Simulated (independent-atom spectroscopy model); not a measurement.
Computed as the mass-weighted sum of elemental attenuation coefficients from the Elam tables. Densities come from database cells, mostly DFT-relaxed, and some compounds are hypothetical. Photon energy 122.1 keV.

Problem. Order these materials by μ/ρ (cm²/g), smallest first.
A. PrNd (6.582 g/cm³)
B. Sm₂CdGe₂ (7.877 g/cm³)
C. Pr₂Fe₁₇ (7.652 g/cm³)
D. ErGePd (9.912 g/cm³)
E. Y₂Cl₃ (3.586 g/cm³)

Solution. E (0.4146), C (0.5546), B (1.209), D (1.378), A (1.570).
